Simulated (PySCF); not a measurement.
C2H4I⁺ cation (SMILES C[CH+]I, charge +1, run as a closed-shell singlet): properties at several levels of theory

**Molecular properties.** Highest occupied level: -13.39 eV (B3LYP/def2-TZVPD, PySCF) [1]. Highest occupied level: -14.92 eV (CAM-B3LYP/def2-TZVPD, PySCF) [2]. Highest occupied level: -12.45 eV (PBE/def2-TZVPD, PySCF) [2]. Mean static polarisability: 54.3 bohr³ (B3LYP/def2-TZVPD, PySCF) [1]. Mean static polarisability: 54.2 bohr³ (CAM-B3LYP/def2-TZVPD, PySCF) [2]. Mean static polarisability: 55.5 bohr³ (PBE/def2-TZVPD, PySCF) [2]. Orbital gap: 3.77 eV (B3LYP/def2-TZVPD, PySCF) [1]. Orbital gap: 6.56 eV (CAM-B3LYP/def2-TZVPD, PySCF) [2]. Orbital gap: 2.13 eV (PBE/def2-TZVPD, PySCF) [2].

[1] gas phase, geometry PBE0-D3(BJ)/def2-SVP. [2] gas phase, geometry B3LYP-D3(BJ)/def2-SVP.

Each value carries the errors of the level beside it; levels differ from row to row.
